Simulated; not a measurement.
Relaxed HgSe (zinc blende):

```xyz
2
Lattice="0.0000 3.0917 3.0917 3.0917 0.0000 3.0917 3.0917 3.0917 0.0000" Properties=species:S:1:pos:R:3 pbc="T T T"
Se     1.5459     1.5459     1.5459
Hg     0.0000     0.0000     0.0000
```

Scan: atom 2 (Hg, nearest neighbour Se at 2.678 Å; its periodic images, 4.4 Å or more away, move with it) is displaced along Cartesian z, direction (0.000, 0.000, 1.000) in Cartesian axes, by s. The other atoms stay.

The numbers are results of r2SCAN (plane waves to 500 eV, PAW, scalar-relativistic), not measurements. k mesh 8×8×8 (Γ-centred), Fermi-Dirac smearing 0.05 eV. The energy includes the smearing's −TS. With partly filled bands, energies and forces of such displacements shift with the k mesh and the smearing. At this level the bands of HgSe touch or barely overlap. HgSe was relaxed with its symmetry unable to fall. Spin-orbit coupling is left out, though Hg is heavy. ΔE is measured from the undisplaced structure. The last digit holds for this mesh only.

```json
[
 {"s (Å)": "-0.540", "ΔE (meV/cell)": "376.3"},
 {"s (Å)": "-0.432", "ΔE (meV/cell)": "243.5"},
 {"s (Å)": "-0.324", "ΔE (meV/cell)": "139.5"},
 {"s (Å)": "-0.216", "ΔE (meV/cell)": "63.4"},
 {"s (Å)": "-0.108", "ΔE (meV/cell)": "16.1"},
 {"s (Å)": "0.000", "ΔE (meV/cell)": "0.0"},
 {"s (Å)": "0.108", "ΔE (meV/cell)": "16.1"},
 {"s (Å)": "0.216", "ΔE (meV/cell)": "63.4"},
 {"s (Å)": "0.324", "ΔE (meV/cell)": "139.5"},
 {"s (Å)": "0.432", "ΔE (meV/cell)": "243.5"},
 {"s (Å)": "0.540", "ΔE (meV/cell)": "376.3"}
]
```

Task: What force constant k = d²E/ds² at s = 0 does the table give?

Result: 2.8 eV/Å². It is the second difference of the nearest points, corrected with the next pair.

Task: With k = 2.78 eV/Å² from the forces, is the well harmonic out to s = 0.540 Å?

Result: ½ks² = 405 meV/cell against the computed 376 meV/cell, so the well is softer than harmonic there.

(For displaced atoms, the force is minus the slope of the energy, and its curvature is a force constant, which sets phonon frequencies.)
